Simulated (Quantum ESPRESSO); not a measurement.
Field gradients of MgH₂SO from PBE PAW (JTH datasets; density from pw.x of a modified build of Quantum ESPRESSO, gradients reconstructed from it by a script), 30 Ha, k-mesh 8×8×5 through Γ:

```
MgH2OS
1.0
    3.61926     0.00000     0.00000
   -1.80963     3.13438     0.00000
    0.00000     0.00000     5.49929
Mg H S O
1 2 1 1
Direct
  0.00000   0.00000   0.04977
  0.66667   0.33333   0.54981
  0.33333   0.66667   0.39217
  0.66667   0.33333   0.79374
  0.33333   0.66667   0.21451
```
The cell was made here from a computed Materials Project entry: one of 2 O replaced by S, cell and atoms relaxed (PBE without dispersion, pw.x of Quantum ESPRESSO, symmetry kept). The parent is Mg(HO)2 in P-3m1; whether this form has been observed was not checked. The swapped cell is a model, not a known phase. Stability against distortions was not tested.

Vzz is the sum of three terms, each taken along its main axis: the smooth valence density, the ions (nucleus and frozen core) with the augmentation charges of all other spheres, and the all-electron minus smooth density in the atom's own sphere. The split hangs on the datasets.  Cores are frozen. Against all-electron runs on small test molecules, this scheme's |Vzz| missed by −3 to +1 % on H, −3 % on S, −2 to +6 % on O. Mg had no test against all-electron runs.

```json
[
 {"site": "Mg (atom 1)", "smooth valence density": "0.155", "ions and other spheres": "-0.151", "own sphere": "[?]", "Vzz (a.u.)": "[?]"},
 {"site": "H1 (atom 2)", "smooth valence density": "-0.648", "ions and other spheres": "0.879", "own sphere": "[?]", "Vzz (a.u.)": "[?]"},
 {"site": "H2 (atom 3)", "smooth valence density": "-1.350", "ions and other spheres": "1.774", "own sphere": "[?]", "Vzz (a.u.)": "[?]"},
 {"site": "S (atom 4)", "smooth valence density": "0.018", "ions and other spheres": "0.107", "own sphere": "[?]", "Vzz (a.u.)": "[?]"},
 {"site": "O (atom 5)", "smooth valence density": "0.023", "ions and other spheres": "0.255", "own sphere": "[?]", "Vzz (a.u.)": "[?]"}
]
```

Task: Fill in the missing entries.

Result: 
- Mg (atom 1), own sphere: 0.060
- Mg (atom 1), Vzz (a.u.): 0.063
- H1 (atom 2), own sphere: -0.001
- H1 (atom 2), Vzz (a.u.): 0.229
- H2 (atom 3), own sphere: -0.004
- H2 (atom 3), Vzz (a.u.): 0.421
- S (atom 4), own sphere: 1.911
- S (atom 4), Vzz (a.u.): 2.036
- O (atom 5), own sphere: 0.840
- O (atom 5), Vzz (a.u.): 1.118
